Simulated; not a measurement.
## Cr3B4: balancing the decomposition

All numbers below come from DFT PBE, scalar-relativistic, plane waves, PAW. All cells share a 420 eV cutoff and Γ-centred k meshes spaced at most about 0.3 Å⁻¹ (about 0.25 or finer for metals, 2π included). Spin is collinear in cells that carry moments; the others ran without spin or lost their moments.

The zero of energy is the elements' standard structures at the same level; no fitted shifts are applied.

Temperature and zero-point effects are left out. The magnetic state reached may not be the lowest.

A trial structure of Cr3B4 (reached from: random cell; relaxed: space group Cmmm (No. 65), a = 4.867 Å, b = 8.045 Å, c = 3.018 Å) has a formation energy of -0.086 eV/atom. It holds B–B pairs (shortest 1.82 Å). At its composition the lowest mixture among the elements and 7 reference phases computed alike (others may be missing) consists of these:

```
         phase             source  ΔE_f (eV/atom)
CrB (I4_1/amd)  Materials Project          -0.536
   CrB4 (Pnnm)  Materials Project          -0.312
```

Question: Write the balanced decomposition and find its energy per atom, per formula unit and per mole of formula units.

Answer: Balancing Cr and B gives 3 Cr3B4 → 8 CrB + CrB4. The left side holds 21 atoms, and the products take 16/21 (CrB) and 5/21 (CrB4) of them. The mixture therefore lies at 16/21 × (-0.536) + 5/21 × (-0.312) = -0.483 eV/atom. The reaction energy is -0.483 − (-0.086) = -0.397 eV/atom. Times 7 atoms that is -2.779 eV per Cr3B4, and times 96.485 it is -268 kJ per mole of Cr3B4. Decomposition is downhill, so the trial structure is unstable against this mixture.
